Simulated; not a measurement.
C2H:
```
C2H
1.0
    2.53079     0.00000     0.00000
   -1.26539     2.19173     0.00000
    0.00000     0.00000    36.00000
C H
4 2
Direct
  0.66667   0.33333   0.46483
  0.00000   0.00000   0.47834
  0.00000   0.00000   0.52166
  0.33333   0.66667   0.53517
  0.66667   0.33333   0.43403
  0.33333   0.66667   0.56597
```
The layer is periodic in x and y and isolated along z.

Relaxed with PBE. Special points in fractions of this cell's reciprocal vectors: Γ (0.000, 0.000, 0.000); M (0.500, 0.000, 0.000); K (0.333, 0.333, 0.000).

Question: List the band energies nearest the valence-band maximum at these points for PBE in a plane-wave PAW code.

Answer: In eV from the valence-band maximum; about four levels below and three above (degenerate sets whole), none deeper than 8.9 eV; … stands for higher levels left out; points with the same levels are listed once.

```
k                          below        above
-  -----------------------------  -----------
Γ          -1.39 -1.39 0.00 0.00  3.04 3.58 …
M        -5.78 -4.71 -3.01 -2.97            …
K  -8.02 -8.02 -4.57 -4.57 -4.54            …
```

Space group P-3m1 (diamond (111) sheet of 2 bilayers). The layer was typed in or built on a layer type; whether it exists free-standing was not checked. Symmetry was held in the PBE relaxation; whether a distortion lowers the energy is not shown.

Potentials: the later of the program's two PAW sets.
